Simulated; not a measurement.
Starting cell, hypothetical Ag (diamond):

```yaml
crystal:
  lattice:
    - [0.00000, 3.10891, 3.10891]
    - [3.10891, 0.00000, 3.10891]
    - [3.10891, 3.10891, 0.00000]
  atoms:
    - { symbol: Ag, position: [0.75000, 0.75000, 0.75000] }
    - { symbol: Ag, position: [0.50000, 0.50000, 0.50000] }
```

A phonon eigenvector at Γ is frozen into this cell: atom i moves by Q times the vector below, so Q is the largest atomic displacement, in Å. The cell is held. It is one choice among 3 degenerate patterns.

```tsv
atom	x	y	z
Ag1	0.000	0.000	-1.000
Ag2	0.000	0.000	1.000
```

Calculation: PBE (plane waves to 420 eV, PAW, scalar-relativistic). k mesh 13×13×13 (Γ-centred), Fermi-Dirac smearing 0.05 eV. Energies are smeared free energies. Stress and pressure are positive under compression. With partly filled bands, energies and forces of such displacements shift with the k mesh and the smearing. Ag was placed on the diamond prototype; in this space group it isn't among the measured cells at hand, so it is a hypothetical phase, unless it forms under other conditions; the measured ambient cells at hand have space group No. 225. Ag was relaxed with its symmetry unable to fall. ΔE is measured from the undisplaced structure.

Q: Estimate the ΔE (meV/cell) and P (GPa) for Q (Å) = -0.100, -0.067, -0.017, 0.017, 0.083, 0.100.

A: 
| Q (Å) | ΔE (meV/cell) | P (GPa) |
|---|---|---|
| -0.100 | 82 | 0.8 |
| -0.067 | 36 | 0.3 |
| -0.017 | 2 | 0.0 |
| 0.017 | 2 | 0.0 |
| 0.083 | 57 | 0.5 |
| 0.100 | 82 | 0.8 |

(A displaced cell: forces are minus the slopes of the energy, force constants its curvatures, and phonons follow from these.)
